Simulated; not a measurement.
GaN:
```
CELL_PARAMETERS angstrom
      3.15182     0.00000     0.00000
     -1.57591     2.72955     0.00000
      0.00000     0.00000     5.13835
ATOMIC_POSITIONS crystal
  Ga 0.66667 0.33333 0.00082
  Ga 0.33333 0.66667 0.50082
  N  0.66667 0.33333 0.62438
  N  0.33333 0.66667 0.12438
```

Cartesian axes are those of the cell as given.

Task: Give the high-frequency dielectric tensor and the Born effective charge tensors of the independent atoms from DFPT, LDA in a plane-wave PAW code.

Result: 
ε∞:
```
5.63  0.00  0.00
0.00  5.63  0.00
0.00  0.00  5.86
```
Z* of atom 1 (Ga), rows: field, columns: displacement, in e:
```
2.59  0.00  0.00
0.00  2.59  0.00
0.00  0.00  2.73
```
Z* of atom 3 (N), rows: field, columns: displacement, in e:
```
-2.59   0.00   0.00
 0.00  -2.59   0.00
 0.00   0.00  -2.73
```

Born charges measure polarisation by displacement and can exceed static charges by far.

Space group P6_3mc (wurtzite). The LDA relaxation kept the symmetry of its start; phonons on a q-mesh show no instability. Spin–orbit coupling is left out wherever it is not named.

Potentials: the later of the program's two PAW sets.
